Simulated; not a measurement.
**How far is this Al3Co2Ni from the hull?**

Computed with an electronic-structure code, DFT PBE, scalar-relativistic, plane waves, PAW. All cells share a 420 eV cutoff and Γ-centred k meshes spaced at most about 0.3 Å⁻¹ (about 0.25 or finer for metals, 2π included). Spin is collinear in cells that carry moments; the others ran without spin or lost their moments.

Energies over the elements count from the elements' standard structures at the same level, with no fitted energy shifts.

All energies are static (0 K, no zero-point motion). For metals, differences of a few meV/atom aren't resolved. The magnetic state reached may not be the lowest.

The competitors are the elements and 18 reference phases of this chemical system (from databases or known types, among them Al2CoNi, Al3Co, Al3Ni, Al3Ni2, Al3Ni5, Al4Ni3, Al5Co2, Al9Co2), relaxed at the same level; some compounds that the Crystallography Open Database lists (Al13Co4) aren't among them, so the margin is a lower bound.

The candidate was reached from: Ni/Co ordered on a cell of AlNi.

```xyz
6
Lattice="2.8749 0.0000 0.0000 0.0000 2.8749 0.0000 0.0000 0.0000 8.5684" Properties=species:S:1:pos:R:3 pbc="T T T"
Al    1.4374    1.4374    7.1134
Al    1.4374    1.4374    4.2842
Al    1.4374    1.4374    1.4550
Ni    0.0000    0.0000    0.0000
Co    0.0000    0.0000    5.7168
Co    0.0000    0.0000    2.8516
```

Task: Where does it stand against these competitors?

Result: Not stable. Its formation energy is -0.601 eV/atom. The lowest competing mixture at this composition is this:

```tsv
phase	space group	source	share of atoms	ΔE_f (eV/atom)
AlCo	Pm-3m (No. 221)	Materials Project	0.6667	-0.592
AlNi	P4/mmm (No. 123)	Materials Project	0.3333	-0.653
```

The mixture lies at -0.612 eV/atom, and the candidate lies at least 11 meV/atom above it. The candidate matches no cell in the subsets of the Crystallography Open Database and the Materials Project at hand. Whether it is a true minimum wasn't tested by phonons. It carries parallel moments up to 0.3 μB.
